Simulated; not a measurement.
BeS (zinc blende, space group No. 216) at seven volumes, DFT-LDA with PAW potentials, scaled uniformly. One row is withheld.

| V (Å³/atom) | P (GPa) | gap on the k-mesh (eV) |
|---|---|---|
| 12.549 | ? | ? |
| 12.963 | 7.09 | 2.68 |
| 13.377 | 3.28 | 2.75 |
| 13.790 | -0.01 | 2.83 |
| 14.204 | -2.86 | 2.89 |
| 14.618 | -5.34 | 2.95 |
| 15.031 | -7.48 | 3.00 |

**Question.** Fit the shown pressures and predict the withheld one.

**Answer.** Third-order Birch–Murnaghan: P = (3/2)B₀(x^(7/2) − x^(5/2))[1 + (3/4)(B′ − 4)(x − 1)] with x = (V₀/V)^(2/3). Least squares on the six rows gives V₀ = 13.789 Å³/atom, B₀ = 102.1 GPa, B′ = 3.79. At V = 12.549, x = 1.0648 and P = 11.50 GPa. The run itself gave 11.49 GPa.

**Question.** Do the same for the gap.

**Answer.** A parabola in y = ln(V/V₀) gives E_g = 2.83 + (2.2)y + (-3)y² eV; at y = -0.0942 that is 2.59 eV. The run gave 2.59 eV.

Space group F-43m (zinc blende). The LDA relaxation kept the symmetry of its start.

Potentials: the earlier of the program's two PAW sets. The files were generated under PBE; for other functionals the program regenerates the frozen cores, and for LDA and PBEsol the local potential too.
